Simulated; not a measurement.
An unnamed-code run. Input:

Unnamed-code input:
```yaml
crystal:
  lattice:
    - [4.0408733699, 0.0, 0.0]
    - [0.0, 4.0408733699, 0.0]
    - [0.0, 0.0, 4.0408733699]
  atoms:
    - { symbol: Sn, position: [0.0, 0.0, 0.0] }
    - { symbol: Ru, position: [0.0, 0.5, 0.5] }
    - { symbol: Ru, position: [0.5, 0.0, 0.5] }
    - { symbol: Ru, position: [0.5, 0.5, 0.0] }
    - { symbol: N, position: [0.5, 0.5, 0.5] }
kpoints:
  mp_grid: { grid: [10, 10, 10] }
basis: { xc_grid: 2 }
hamiltonian:
  xc: pbesol
  pseudopotentials: { paw: { folder: ./paw }, kind: paw }
scf:
  occupations: { method: gaussian, width: 0.05 }
relax:
  f_tol: 0.002
  max_steps: 60
  cell: { stress_tol: 0.015 }
output: { eigenvalues: true }
```

Output (shortened):

```
Relaxation: its limit of steps is 60 (relax.max_steps)
Pseudopotentials: kind: paw
Pseudopotential: Sn, paw, valence charge 14
Pseudopotential: Ru, paw, valence charge 16
Pseudopotential: N, paw, valence charge 5
Functional definition: PBEsol
Crystal: 5 atoms, lattice volume = 65.982 Å³
Basis set: ecut = 420 eV, 1309 PW (Γ), exchange–correlation on 60×60×60 points (8 copies of the dense FFT grid, shifted against one another)
Bands: 41, of which v1, the nominal top of the filled ones, is band 34 counted from 1 (33 counted from 0)
Symmetry: 48 space group operations
Space group: Pm-3m (ITA 221), of the structure as read, at distance tolerance 4.0e-5 Å
k-points: 56 of 1000
PAW frozen core: Sn, regenerated for the run's functional, and the local potential with it
PAW frozen core: Ru, regenerated for the run's functional, and the local potential with it
PAW frozen core: N, regenerated for the run's functional, and the local potential with it
Initial density: superposition of atomic densities (chi_scale 0.1, normalization cell, long waves kept (reshape's long-wave potential 0.02 eV rms))
Initial wavefunctions: pseudopotential atomic-orbital guess
Eigensolver: davidson
Functional: x = pbesol(κ = 0.804, μ = 0.12345679012345678), c = pbesol(β = 0.046)
all-band conjugate gradients solve this SCF's bands
SCF 1 converged in 8 iterations: F = -23777.645642 eV  dr2 = 1.76e-8
relax step   1: F+E_penalty+E_count = -23777.64564223 eV  Δ(F+E_penalty+E_count) = +0.000e0 eV  max|allowed force component| = 0.0 eV/Å  Δτ_max = 0.0000 Å  P = +0.079 GPa  Ω = 65.982 Å³  (8 SCF iters, dr2 threshold 1.00e-7 eV, accepted)
density extrapolation: transplant  |δρ|_rms = 4.780e-2 e/Å³  SAD shift = 5.922e-4 e/Å³
Crystal: 5 atoms, lattice volume = 66.010 Å³
Initial density: handed on by an earlier stage of this run
Initial wavefunctions: those handed on with the density
SCF 2 converged in 6 iterations: F = -23777.645598 eV  dr2 = 1.29e-12
relax step   2: F+E_penalty+E_count = -23777.64559823 eV  Δ(F+E_penalty+E_count) = +4.401e-5 eV  max|allowed force component| = 0.0 eV/Å  Δτ_max = 0.0000 Å  P = -0.037 GPa  Ω = 66.010 Å³  energy of the carried Pulay correction = -4.777e-5 eV  (6 SCF iters, …
density extrapolation: transplant  |δρ|_rms = 4.778e-2 e/Å³  SAD shift = 1.874e-4 e/Å³
Crystal: 5 atoms, lattice volume = 66.001 Å³
SCF 3 converged in 7 iterations: F = -23777.645614 eV  dr2 = 4.62e-14
relax step   3: F+E_penalty+E_count = -23777.64561437 eV  Δ(F+E_penalty+E_count) = -1.615e-5 eV  max|allowed force component| = 0.0 eV/Å  Δτ_max = 0.0000 Å  P =  0.000 GPa  Ω = 66.001 Å³  energy of the carried Pulay correction = -3.265e-5 eV  (7 SCF iters, …
Crystal: 5 atoms, lattice volume = 66.001 Å³
Initial wavefunctions: pseudopotential atomic-orbital guess (no wavefunctions were taken with the density)
SCF 4 converged in 9 iterations: F = -23777.645631 eV  dr2 = 3.06e-15
relax step   4: F+E_penalty+E_count = -23777.64563084 eV  Δ(F+E_penalty+E_count) = -1.646e-5 eV  max|allowed force component| = 0.0 eV/Å  Δτ_max = 0.0000 Å  P = +0.001 GPa  Ω = 66.001 Å³  stress off target by 5.21e-4 GPa  SCF on the basis re-selected at this …
SCF converged after 9 iterations
Stability not checked: this state was not tested for a lower state beside it, because too few of the mixer's solves of this state at the end of the SCF gave a …
Free energy (F): -23777.645631 eV
Harris-Foulkes:  -23777.645631 eV  (|F-HF|=1.46e-11)
Internal energy: -23777.642149 eV  (E = F + TS)
E sigma→0 (E₀):  -23777.643890 eV
Entropy (-TS):   -0.003482 eV (-0.696 meV/atom)
Fermi energy:    20.766195 eV
--- Per-component energies (eV) ---
  E_band       = -209.125131
  E_kinetic    = 1691.005990
  E_local      = -5073.680558  (includes V_loc(G=0)·N_el)
  E_nonlocal   = 1436.179920
  E_hartree    = 1877.079840
  E_xc         = -691.993261
  E_vxc        = -800.675623  (∫ρ·V_xc dr)
  E_paw        = -14747.116097  (= ΣΔE_a)
  E_vpaw       = -1216.117746  (= ΣTr[D̂ρ^β])
  E_aug_tail   = 0.003205  (compensation charges beyond the density's cutoff)
  E_ewald      = -8270.194016
  E_core_change = 1.072828  (= ΣΔE_core)
  E_smearing   = -0.003482  (= −TS)
  E_closure    =  0.000000  (closes the sum)
  Σ components = -23777.645631   (vs F -23777.645631, Δ=0.00e0)
--- Forces (eV/Å), atoms counted from 1 ---
  atom   1  Sn     0.00000000     0.00000000     0.00000000
  atom   2  Ru     0.00000000     0.00000000     0.00000000
  atom   3  Ru     0.00000000     0.00000000     0.00000000
  atom   4  Ru     0.00000000     0.00000000     0.00000000
  atom   5  N      0.00000000     0.00000000     0.00000000
  max |Σ_I F_I| component: 0.0 eV/Å
--- Stress (GPa, compression-positive) ---
        0.000521       0.000000       0.000000
        0.000000       0.000521       0.000000
        0.000000       0.000000       0.000521
  P = ⅓ Tr σ = 0.0005 GPa (0.005 kbar)
  The stress holds the Pulay correction. Without it, at fixed plane waves, as pw.x and ABINIT print it: P = -0.2707 GPa
  The stress includes an estimate of the error left by incomplete SCF convergence (largest component 0.0000 GPa).
--- Band table (eV; the first three rows and the last of 56) ---
  k-point 0: bands = ["-52.2947", "-52.2051", "-52.2051", "-22.8425", "-22.8425", "-22.8425", "-22.0739", "-22.0739", "-22.0739", "-22.0695", "-22.0695", "-22.0695", "-1.2080", "-1.2080", "-1.2073", "-1.2073", "-1.2073", "2.2274", "9.9761", "15.2877", …
  k-point 1: bands = ["-52.2928", "-52.2070", "-52.2051", "-22.8397", "-22.8397", "-22.8384", "-22.0804", "-22.0757", "-22.0757", "-22.0707", "-22.0707", "-22.0701", "-1.2070", "-1.2067", "-1.2058", "-1.2058", "-1.2045", "2.2910", "10.0629", "14.8726", …
  k-point 2: bands = ["-52.2872", "-52.2126", "-52.2051", "-22.8324", "-22.8324", "-22.8273", "-22.0980", "-22.0828", "-22.0828", "-22.0717", "-22.0716", "-22.0716", "-1.2064", "-1.2032", "-1.2020", "-1.2020", "-1.1951", "2.4645", "10.3091", "14.0034", …
  k-point 55: bands = ["-52.2346", "-52.2346", "-52.2346", "-23.2233", "-22.5716", "-22.5716", "-22.2828", "-22.2828", "-22.2828", "-21.9321", "-21.9321", "-21.9321", "-1.2178", "-1.2178", "-1.2178", "-1.1563", "-1.1563", "4.6341", "11.1824", "11.1824", …
  band table: 41 of 41 bands, residual norms ≤ 1.0e-3 eV
--- Relaxed structure (3 steps of the walk, 3 accepted, 1 SCFs on fresh bases) ---
  F+E_penalty+E_count = -23777.64563084 eV   max|allowed force component| = 0.0 eV/Å   (the final SCF, on the basis selected at the relaxed cell)
to start a new deck from the relaxed geometry:
  cell:  # Å, volume = 66.0013 Å³
    - [4.0412673454402075, 0.0, 0.0]
    - [0.0, 4.0412673454402075, 0.0]
    - [0.0, 0.0, 4.0412673454402075]
  atoms:
    - { symbol: Sn, position: [0.0, 0.0, 0.0] }
    - { symbol: Ru, position: [0.0, 0.5, 0.5] }
    - { symbol: Ru, position: [0.5, 0.0, 0.5] }
    - { symbol: Ru, position: [0.5, 0.5, 0.0] }
    - { symbol: N, position: [0.5, 0.5, 0.5] }
```

Cost: roughly 23 core-seconds on shared cores.

The start of the workflow was typed in or built on a structure type; neither database checked (COD, Materials Project) lists it. Whether it is the stable phase at ambient conditions was not checked. The cell was relaxed with PBEsol under the symmetry of its start; its stability against distortions is not shown here. The run is not spin-polarised. Scalar-relativistic: spin–orbit coupling is off unless named, which matters more the heavier the elements.

Potentials: the earlier of the program's two PAW sets. The files were generated under PBE; for other functionals the program regenerates the frozen cores, and for LDA and PBEsol the local potential too.

The unnamed code is a plane-wave DFT program.
